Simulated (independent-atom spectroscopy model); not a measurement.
Line intensities are computed for a thin foil, without absorption or detector efficiency. Only a fixed set of main lines is modelled (Kα, Kβ; from Sc Lℓ, Lη, Lα, Lβ1-4,6,15, Lγ1-3; from Gd Mα and Mβ, which are rough), and Siegbahn partners within 80 eV are merged at their weighted mean. Lines under 0.5 % are left out. Conditions: 60 keV beam, spectrum up to 40 keV.

Task: Every element of the compound shows at least one peak. Which elements are present, and in what ratio?

```csv
energy (keV),relative intensity
0.392,60.7
4.633,4.0
5.146,1.2
5.228,100.0
5.722,43.1
5.723,6.4
5.829,9.6
5.893,0.92
6.090,16.5
6.604,7.3
6.894,3.8
36.847,1.2
37.361,2.1
```

In this model the signal per atom, relative to the largest, is 0.607 for the peak at 0.392, 1.00 for the peak at 5.228.

Result: NdN. Assignments: 0.392 N Kα1,2, 4.633 Nd Lℓ, 5.146 Nd Lη, 5.228 Nd Lα1,2, 5.722 Nd Lβ1, 5.723 Nd Lβ4, 5.829 Nd Lβ3, 5.893 Nd Lβ6, 6.090 Nd Lβ2,15, 6.604 Nd Lγ1, 6.894 Nd Lγ2,3, 36.847 Nd Kα2, 37.361 Nd Kα1. Intensity over signal per atom gives N 60.7/0.607 ≈ 100, Nd 100.0/1.00 ≈ 100, in the ratio 1 : 1.
